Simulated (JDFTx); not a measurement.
- surface = VPt2(011), V outermost, slab composition V3Pt4
- bulk = VPt2, Immm, lattice of mp-12108 (not re-optimised)
- slab = 7 atoms in 7 planes, 1x1, 6.6 Å between the outermost planes
- in-plane cell = 2.722 × 4.794 Å, 12.51 Å²
- cell height = 22.9 Å
- sampling = 8×8×1 k mesh, Fermi smearing 0.01 Ha, no spin polarisation

Whether this polymorph is the ambient one wasn't checked. Neither spin polarisation nor a larger cell was tried.

Profiles through the double layer of this slab, charged, in CANDLE, water, 0.5 M NaCl; PBE, GBRV ultrasoft potentials, plane waves to 20/100 Ha, a modified build of JDFTx. z is the height above the outermost atoms, φ the plane-averaged electrostatic potential energy of an electron (zero in the bulk liquid), ρ_b the bound charge of solvent and ions, s the cavity shape function (0 in the solid, 1 in the liquid).

```csv
z (Å),n (e/Å³),s,φ (eV),ρ_b (10⁻³ e/Å³)
0.92,0.0694,0.00,-3.234,-0.46
1.39,0.0142,0.00,-1.313,-13.79
1.86,0.0031,0.07,-0.316,-17.90
2.33,0.0007,0.32,-0.193,-1.71
2.79,0.0001,0.62,-0.157,-0.25
3.26,0.0000,0.90,-0.136,-0.11
3.73,0.0000,1.00,-0.122,-0.04
4.20,0.0000,1.00,-0.109,-0.03
4.66,0.0000,1.00,-0.098,-0.03
5.13,0.0000,1.00,-0.088,-0.03
5.60,0.0000,1.00,-0.079,-0.02
6.07,0.0000,1.00,-0.071,-0.02
6.53,0.0000,1.00,-0.063,-0.02
7.00,0.0000,1.00,-0.057,-0.02
7.47,0.0000,1.00,-0.051,-0.02
7.93,0.0000,1.00,-0.046,-0.01
```

### Question
Is the electrode positively or negatively charged, and roughly by how much?

### Answer
Positively: σ = 26.0 μC/cm² per face. The liquid's bound charge is of the opposite sign overall, and far from the surface φ decays with the screening length (4.3 Å).
